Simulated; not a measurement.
LiF (rock salt, space group No. 225) under volume change, PBE (plane waves, PAW), scaled uniformly.

```tsv
V (Å³/atom)	E − E(relaxed) (meV/atom)	P (GPa)	gap on the k-mesh (eV)
7.656	16.6	7.64	9.69
7.909	[?]	[?]	[?]
8.161	1.6	2.14	9.10
8.414	0.0	-0.03	8.84
8.666	1.6	-1.89	8.59
8.919	5.8	-3.48	8.36
9.171	[?]	[?]	[?]
```

Task: Complete the blanks.

Result: 
- 7.909, E − E(relaxed) (meV/atom): 6.9
- 7.909, P (GPa): 4.68
- 7.909, gap on the k-mesh (eV): 9.39
- 9.171, E − E(relaxed) (meV/atom): 12.4
- 9.171, P (GPa): -4.85
- 9.171, gap on the k-mesh (eV): 8.14

Task: What does a third-order Birch–Murnaghan fit give for V₀, B₀ and B′?

Result: V₀ = 8.41 Å³/atom, B₀ = 67.0 GPa, B′ = 4.1.

Task: How does the gap respond to pressure near equilibrium?

Result: dE_g/d ln V ≈ -8.6 eV, so dE_g/dP = −(dE_g/d ln V)/B₀ ≈ 130 meV/GPa (for the gap sampled on this mesh).

Space group Fm-3m (rock salt). The PBE relaxation kept the symmetry of its start.

Potentials: the earlier of the program's two PAW sets.
